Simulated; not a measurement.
# Calculated with an electronic-structure code: Cd₃SI, settings compared

Launch command:

```bash
dft run input.yaml --threads 1 --pin off --max-ram 2560MiB --backend cpu --events-out ev --progress --plain --runs-dir out
```

Input:

```yaml
crystal:
  lattice:
    - [5.134755, 0.0, 0.0]
    - [0.0, 5.134755, 0.0]
    - [0.0, 0.0, 5.134755]
  atoms:
    - { symbol: Cd, position: [0.515, 0.399, 0.016] }
    - { symbol: Cd, position: [0.016, 0.515, 0.399] }
    - { symbol: Cd, position: [0.399, 0.016, 0.515] }
    - { symbol: I, position: [0.0, 0.0, 0.0] }
    - { symbol: S, position: [0.536, 0.536, 0.536] }
  symmetry: { tolerance: 0.0003 }
kpoints:
  mp_grid: { grid: [4, 4, 4], shift: [0, 0, 0] }
magnetization:
  spin_polarized: false
scf:
  occupations: { method: gaussian, width: 0.014 }
hamiltonian:
  pseudopotentials: { kind: paw }
  xc: r2scan
basis:
  ecutwfc: 500
output:
  forces: true
  stress: true
  eigenvalues: true
```

Origin of the cell: a known structure type with other elements, at an estimated volume, so it need not be a known compound.

Output of this run (shortened):

```
Pseudopotentials: kind: paw
Pseudopotential: Cd, paw, valence charge 20, recommended cutoff 500 eV (meta_gga), Cd.paw
Pseudopotential: I, paw, valence charge 17, recommended cutoff 500 eV (meta_gga), I.paw
Pseudopotential: S, paw, valence charge 6, recommended cutoff 500 eV (meta_gga), S.paw
Functional definition: r2SCAN
  exchange = r2scan_x(k0 = k0, k1 = k1, a1 = a1)
  correlation = r2scan_c
Crystal: 5 atoms, lattice volume = 135.381 Å³
Basis set: ecut = 500 eV, 3407 PW (Γ), exchange–correlation on 160×160×160 points (64 copies of the dense FFT grid, shifted against one another)
Bands: 50, of which v1, the nominal top of the filled ones, is band 42 counted from 1 (41 counted from 0)
Symmetry: 3 space group operations
[… 11 lines left out …]
Initial density: superposition of atomic densities (neutral atoms: chi_scale 0, normalization atom), corrected by the library's trained network
Functional: x = r2scan, c = r2scan; τ floored in thin density (d = 2e-4 eV/Å³)
SCF iter   1: F=—  HF=-33238.110693 eV  Δρ=5.58e-3  dr2=2.73e-2  dr2_τ=1.67e-2
SCF iter   2: F=—  HF=-33238.135297 eV  Δρ=3.12e-3  dr2=1.82e-2  dr2_τ=4.72e-4  defer=43
SCF iter   3: F=—  HF=-33238.130717 eV  Δρ=1.37e-3  dr2=4.29e-3  dr2_τ=4.25e-5  defer=29
SCF iter   4: F=—  HF=-33238.130558 eV  Δρ=1.13e-3  dr2=2.66e-3  dr2_τ=4.35e-5  defer=29
SCF iter   5: F=—  HF=-33238.130003 eV  Δρ=4.51e-4  dr2=6.59e-4  dr2_τ=5.61e-6  defer=29
SCF iter   6: F=—  HF=-33238.129892 eV  Δρ=1.98e-4  dr2=1.59e-4  dr2_τ=1.23e-6  defer=29
SCF iter   7: F=—  HF=-33238.129879 eV  Δρ=1.22e-4  dr2=6.19e-5  dr2_τ=7.45e-7  defer=29
SCF iter   8: F=—  HF=-33238.129845 eV  Δρ=6.90e-5  dr2=1.70e-5  dr2_τ=1.34e-7  defer=29
SCF iter   9: F=—  HF=-33238.129845 eV  Δρ=2.96e-5  dr2=1.78e-6  dr2_τ=6.83e-8  defer=29
SCF iter  10: F=—  HF=-33238.129845 eV  Δρ=1.18e-5  dr2=2.17e-7  dr2_τ=1.53e-8  defer=29
SCF iter  11: F=-33238.129845 eV  HF=-33238.129845 eV  Δρ=3.28e-6  dr2=1.34e-8  dr2_τ=7.30e-10
SCF 1 converged in 11 iterations: F = -33238.129845 eV  dr2 = 1.34e-8
SCF converged after 11 iterations
Free energy (F): -33238.129845 eV
Harris-Foulkes:  -33238.129845 eV  (|F-HF|=1.40e-8)
Internal energy: -33238.128813 eV  (E = F + TS)
E sigma→0 (E₀):  -33238.129329 eV
Entropy (-TS):   -0.001033 eV (-0.207 meV/atom)
Fermi energy:    10.208103 eV
--- Per-component energies (eV) ---
  E_band       = -1860.494441
  E_kinetic    = 1814.723034
  E_local      = -12711.666182  (includes V_loc(G=0)·N_el)
  E_nonlocal   = 38.990974
  E_hartree    = 6009.433699
  E_xc         = -717.726488
  E_vxc        = -972.635311  (∫ρ·V_xc dr)
  E_paw        = -17764.499346  (= ΣΔE_a)
  E_vpaw       = -2113.835525  (= ΣTr[D̂ρ^β])
  E_aug_tail   = -0.000013  (compensation charges beyond the density's cutoff)
  E_vtau       = 65.061479  (kinetic-family band-sum trace: ∫τ·v_τ [+ j·A + Jᵃ·Aᵃ] dr)
  E_ewald      = -9905.653465
  E_core_change = -1.731026  (= ΣΔE_core)
  E_smearing   = -0.001033  (= −TS)
  Σ components = -33238.129845   (vs F -33238.129845, Δ=0.00e0)
--- Forces (eV/Å), atoms counted from 1 ---
  atom   1  Cd    -0.040819    -0.002513     0.215839
  atom   2  Cd     0.215839    -0.040819    -0.002513
  atom   3  Cd    -0.002513     0.215839    -0.040819
  atom   4  I     -0.177509    -0.177509    -0.177509
  atom   5  S      0.005028     0.005028     0.005028
  max |Σ_I F_I| component: 2.51e-5 eV/Å
--- Stress (GPa, compression-positive) ---
        4.088258       0.560766       0.560767
        0.560767       4.088258       0.560766
        0.560766       0.560767       4.088258
  P = ⅓ Tr σ = 4.0883 GPa (40.883 kbar)
```

The same input was run again with these changes:

1. `scf.convergence.dr2_threshold` default → 0.0001
2. `magnetization` { spin_polarized: false } → { spin_polarized: true } (starts: random); `accuracy` default → high; `kpoints.mp_grid.grid` [4, 4, 4] → [2, 2, 2]; typed moments: Cd1 -0.5, Cd2 -4, Cd3 -0.5, I4 -1, S5 2
3. `basis.ecutwfc` 500 → "700 eV"; `scf.occupations.width` 0.014 → default; `scf.occupations.method` gaussian → tetrahedron; `crystal.symmetry` { tolerance: 0.0003 } → { detect: false }
4. `basis.ecutwfc` 500 → "30 meV"; `scf.max_iter` default → 50

```
 run            end  SCF iterations  P (GPa)  max force component (eV/Å)  moment (μB)  ΔE(σ→0) (meV/atom)
base      converged              11     4.09                       0.216            –                   0
   1      converged               7     4.09                       0.215            –                0.01
   2      converged              19     0.23                       0.697         0.00             -178.33
   3      converged               8     3.85                       0.222            –               -8.44
   4  input refused               0        –                           –            –                   –
```

Energies are compared only where functional, datasets, charge and starting cell are the same.

Not properties of the system: run 2 (too coarse or loose: `kpoints.mp_grid.grid` = [2, 2, 2]).

Caveats of the base run: no moments, though an odd count or open d shells may carry them; no spin-orbit coupling, though heavy elements are present; the k mesh is coarse if the cell is a metal.

Run 1: the SCF threshold is loose for forces; the printed levels are not confirmed.
Run 2: a starting moment was lost.
Run 3: forces and stress under tetrahedra may miss the slope of the energy.

Time of the base run: 21 s on 1 thread of Intel(R) Xeon(R) Platinum 8375C CPU @ 2.90GHz (Ice Lake), on a shared host, peak memory 0.71 GiB, from the program's own first density.
